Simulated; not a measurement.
SiO₂:
```cif
data_O6Si3
_chemical_formula_sum 'Si3 O6'
_space_group_name_H-M_alt 'P3221'
_space_group_IT_number 154
_space_group_name_Hall 'P 32 2"'
_cell_length_a 4.94828
_cell_length_b 4.94828
_cell_length_c 5.44127
_cell_angle_alpha 90.000
_cell_angle_beta 90.000
_cell_angle_gamma 120.000
loop_
_atom_site_label
_atom_site_type_symbol
_atom_site_symmetry_multiplicity
_atom_site_Wyckoff_symbol
_atom_site_fract_x
_atom_site_fract_y
_atom_site_fract_z
_atom_site_occupancy
Si1 Si 3 a 0.52973 0.52973 0.00000 1
O1 O 6 c 0.26712 0.41249 0.21464 1
```

Relaxed with PBEsol.

Problem. Decompose the optical modes at the zone centre into irreducible representations, and say which are infrared and Raman allowed.

Solution. Point group 32: Γ_opt = 4A1 + 4A2 + 8E. Infrared: A2, E. Raman: A1, E.

Problem. Assign frequencies (DFPT, the unnamed program at the PBEsol level (PAW); without the LO–TO term).

Solution. E 121, A1 197, E 248, A1 335, A2 340, E 370, E 421, A1 441, A2 465, E 675, A2 757, E 776, E 1044, A2 1051, A1 1061, E 1135 cm⁻¹.

Space group P3_221. Symmetry was held in the PBEsol relaxation; phonons on a q-mesh show weakly imaginary modes.

Potentials: the earlier of the program's two PAW sets. The files were generated under PBE; for other functionals the program regenerates the frozen cores, and for LDA and PBEsol the local potential too.
